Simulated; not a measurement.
Input for the program (plane-wave DFT, PAW):

```yaml
crystal:
  lattice:
    - [-1.7088646912, 1.7088646912, 3.6884759692]
    - [1.7088646912, -1.7088646912, 3.6884759692]
    - [1.7088646912, 1.7088646912, -3.6884759692]
  atoms:
    - { symbol: Be, position: [0.75, 0.25, 0.5] }
    - { symbol: Be, position: [0.25, 0.75, 0.5] }
    - { symbol: Be, position: [0.5, 0.5, 0.0] }
    - { symbol: Ir, position: [0.0, 0.0, 0.0] }
basis:
  ecutwfc: 420
kpoints:
  mp_grid: { grid: [18, 18, 18] }
hamiltonian:
  xc: pbesol
scf:
  occupations: { method: gaussian, width: 0.1 }
output:
  forces: true
  stress: true
  eigenvalues: true
```

Launched with
```bash
dft run input.yaml --threads 1 --pin off --max-ram 1331MiB --backend cpu --events-out ev --progress --plain --runs-dir out
```

Theory: DFT PBEsol, scalar-relativistic, plane waves, PAW.

Abridged output:

```
Pseudopotentials: kind: paw
Pseudopotential: Be, paw, valence charge 2, recommended cutoff 420 eV (normal)
Pseudopotential: Ir, paw, valence charge 17, recommended cutoff 420 eV (normal)
Functional definition: PBEsol
Crystal: 4 atoms, lattice volume = 43.085 Å³
Basis set: ecut = 420 eV, 837 PW (Γ), exchange–correlation on 60×60×60 points (8 copies of the dense FFT grid, shifted against one another)
Bands: 16, of which v1, the nominal top of the filled ones, is band 12 counted from 1 (11 counted from 0)
Symmetry: 16 space group operations
Space group: I4/mmm (ITA 139), of the structure as read, at distance tolerance 3.5e-5 Å
k-points: 480 of 5832
Initial density: superposition of atomic densities (neutral atoms: chi_scale 0, normalization atom), corrected by the library's trained network
Initial wavefunctions: pseudopotential atomic-orbital guess
Functional: x = pbesol(κ = 0.804, μ = 0.12345679), c = pbesol(β = 0.046)
SCF iter   1: F=—  HF=-12071.537307 eV  |F-HF|=—  |Δ(HF+E_count)|=         —  Δρ=6.34e-3  dr2=2.32e-2  ethr=1.77e-3  ⟨swp⟩=5.1  Hψ=38226  notcnv=0
SCF iter   2: F=—  HF=-12071.532985 eV  |F-HF|=—  |Δ(HF+E_count)|=   4.32e-3  Δρ=2.61e-3  dr2=4.02e-3  ethr=1.01e-4  ⟨swp⟩=1.0  Hψ=11520  notcnv=0
SCF iter   3: F=—  HF=-12071.531961 eV  |F-HF|=—  |Δ(HF+E_count)|=   1.02e-3  Δρ=1.34e-3  dr2=1.19e-3  ethr=1.75e-5  ⟨swp⟩=1.1  Hψ=7622  notcnv=0
SCF iter   4: F=—  HF=-12071.531547 eV  |F-HF|=—  |Δ(HF+E_count)|=   4.14e-4  Δρ=1.37e-4  dr2=3.04e-6  ethr=5.19e-6  ⟨swp⟩=2.0  Hψ=10600  notcnv=0
SCF iter   5: F=—  HF=-12071.531553 eV  |F-HF|=—  |Δ(HF+E_count)|=   5.91e-6  Δρ=1.78e-5  dr2=1.66e-7  ethr=1.32e-8  ⟨swp⟩=2.2  Hψ=11198  notcnv=0
SCF iter   6: F=-12071.531553 eV  HF=-12071.531553 eV  |F-HF|=1.98e-9  |Δ(HF+E_count)|=   4.05e-8  Δρ=4.05e-6  dr2=6.14e-9  ethr=4.35e-10  ⟨swp⟩=5.6  Hψ=31401  notcnv=0
SCF 1 converged in 6 iterations: F = -12071.531553 eV  dr2 = 6.14e-9
SCF converged after 6 iterations
Free energy (F): -12071.531553 eV
Harris-Foulkes:  -12071.531553 eV  (|F-HF|=1.98e-9)
Internal energy: -12071.525465 eV  (E = F + TS)
E sigma→0 (E₀):  -12071.528509 eV
Entropy (-TS):   -0.006088 eV (-1.522 meV/atom)
Fermi energy:    12.027762 eV
--- Per-component energies (eV) ---
  E_band       = -254.525491
  E_kinetic    = 677.625820
  E_local      = -2021.379724  (includes V_loc(G=0)·N_el)
  E_nonlocal   = 88.434890
  E_hartree    = 799.077978
  E_xc         = -322.896760
  E_vxc        = -358.969691  (∫ρ·V_xc dr)
  E_paw        = -9260.038183  (= ΣΔE_a)
  E_vpaw       = -238.391595  (= ΣTr[D̂ρ^β])
  E_aug_tail   = 0.000058  (compensation charges beyond the density's cutoff)
  E_ewald      = -2032.643424
  E_core_change = 0.293879  (= ΣΔE_core)
  E_smearing   = -0.006088  (= −TS)
--- Forces (eV/Å), atoms counted from 1 ---
  atom   1  Be     0.00000000     0.00000000     0.00000000
  atom   2  Be     0.00000000     0.00000000     0.00000000
  atom   3  Be     0.00000000     0.00000000     0.00000000
  atom   4  Ir     0.00000000     0.00000000     0.00000000
--- Stress (GPa, compression-positive) ---
      -20.877153       0.000000       0.000000
        0.000000     -20.877153       0.000000
        0.000000       0.000000     -15.369571
  P = ⅓ Tr σ = -19.0413 GPa (-190.413 kbar)
--- Band table (eV; the first three rows and the last of 480) ---
  k-point 0: bands = ["-79.8324", "-36.6916", "-36.6916", "-36.6754", "2.1503", "7.8644", "8.2502", "8.8096", "8.8096", "10.2779", "10.5828", "15.2769", "15.2769", "17.2186", "17.2186", "17.7878"]
  k-point 1: bands = ["-79.8323", "-36.6925", "-36.6925", "-36.6753", "2.2281", "7.8836", "8.2835", "8.6520", "8.7620", "10.1186", "10.8435", "15.2402", "15.3400", "16.2014", "17.1912", "18.6819"]
  k-point 2: bands = ["-79.8322", "-36.6952", "-36.6951", "-36.6749", "2.4599", "7.9446", "8.3505", "8.3786", "8.6292", "9.7115", "11.4370", "15.0671", "15.0970", "15.4782", "17.1442", "18.7171"]
  k-point 479: bands = ["-79.8324", "-36.6921", "-36.6921", "-36.6775", "4.0155", "5.2972", "7.9278", "9.7064", "10.0969", "10.0969", "10.3470", "11.9390", "11.9390", "18.6061", "19.3146", "19.6693"]
```

Self-consistency was reached.

Spin–orbit coupling is left out, which can shift energies with elements as heavy as these.

Time and hardware: the PBEsol single point behind this (4 atoms in its input) took 18 s of wall time on one thread (processor not recorded). The program was a development build.
